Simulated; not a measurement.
NaF:
```xyz
2
Lattice="0.0000 2.3188 2.3188 2.3188 0.0000 2.3188 2.3188 2.3188 0.0000" Properties=species:S:1:pos:R:3 pbc="T T T"
Na     0.0000     0.0000     0.0000
F      2.3188     2.3188     2.3188
```

Relaxed with HSE06.

Task: Give charges and volumes of the independent atoms from Bader basins, DFT-HSE06 with PAW potentials.

Result: 

```csv
atom,Bader charge (e),Bader volume (Å³)
Na1,+0.89,8.0
F2,-0.89,17.0
```

Space group Fm-3m (rock salt). The cell was relaxed with HSE06 under the symmetry of its start.

Potentials: the later of the program's two PAW sets.
